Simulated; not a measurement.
LaTeCl in space group P4/nmm (No. 129; La on 2c, Te on 2c, Cl on 2a) under volume change, LDA in a plane-wave PAW code, shape and atoms relaxed at each volume.

| V (Å³/atom) | E − E(relaxed) (meV/atom) | P (GPa) | gap on the k-mesh (eV) |
|---|---|---|---|
| 24.283 | 53.9 | 7.77 | 0.04 |
| 25.084 | 22.7 | 4.80 | 0.11 |
| 25.884 | 5.4 | 2.21 | 0.24 |
| 26.685 | 0.0 | 0.00 | 0.36 |
| 27.485 | 4.8 | -1.88 | 0.46 |
| 28.286 | 18.3 | -3.47 | 0.55 |
| 29.087 | 39.1 | -4.83 | 0.64 |

Question: What does a third-order Birch–Murnaghan fit give for V₀, B₀ and B′?

Answer: V₀ = 26.69 Å³/atom, B₀ = 67.5 GPa, B′ = 4.2.

The first step of the workflow began from a Materials Project structure, measured or hypothetical; the Crystallography Open Database copy checked does not list it. Its standing as an ambient phase is unchecked. Symmetry was held in the LDA relaxation; of distortions, only those at the zone centre were tested. Spin–orbit coupling is left out wherever it is not named.

Potentials: the later of the program's two PAW sets.
